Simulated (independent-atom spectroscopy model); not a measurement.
## X-ray reflectivity of CuO / MgO

Calculated: specular X-ray reflectivity by Parratt recursion with Névot-Croce roughness and Henke factors; no beam divergence or background; θ is the grazing angle of incidence, not 2θ. Photon energy 10000 eV; layers from the top.

| layer | density (g/cm³) | thickness (nm) | roughness of its top (nm) |
| --- | --- | --- | --- |
| CuO | 5.62 | 7.65 | 0.29 |
| MgO | 3.58 | substrate | 0.65 |

(θ (°), log₁₀ R): (0.100, -0.03), (0.150, -0.06), (0.200, -0.10), (0.250, -0.49), (0.300, -0.82), (0.350, -1.16), (0.400, -1.54), (0.450, -1.96), (0.500, -2.39), (0.550, -2.68), (0.600, -2.73), (0.650, -2.72), (0.700, -2.75), (0.750, -2.85), (0.800, -3.01), (0.850, -3.22), (0.900, -3.45), (0.950, -3.66), (1.000, -3.77), (1.050, -3.78), (1.100, -3.77), (1.150, -3.80), (1.200, -3.86), (1.250, -3.98), (1.300, -4.12), (1.350, -4.27), (1.400, -4.40), (1.450, -4.48), (1.500, -4.52), (1.550, -4.54), (1.600, -4.57), (1.650, -4.63), (1.700, -4.71), (1.750, -4.81), (1.800, -4.92), (1.850, -5.01), (1.900, -5.08), (1.950, -5.13), (2.000, -5.18), (2.050, -5.22), (2.100, -5.28), (2.150, -5.35), (2.200, -5.43), (2.250, -5.50), (2.300, -5.58), (2.350, -5.64), (2.400, -5.70), (2.450, -5.76), (2.500, -5.82), (2.550, -5.88)

The reflectivity stays below one half from 0.25° on. Away from its ends the grid shows no minima deeper than 0.02 in log₁₀ R, and log₁₀ R is -5.9 at 2.55°.
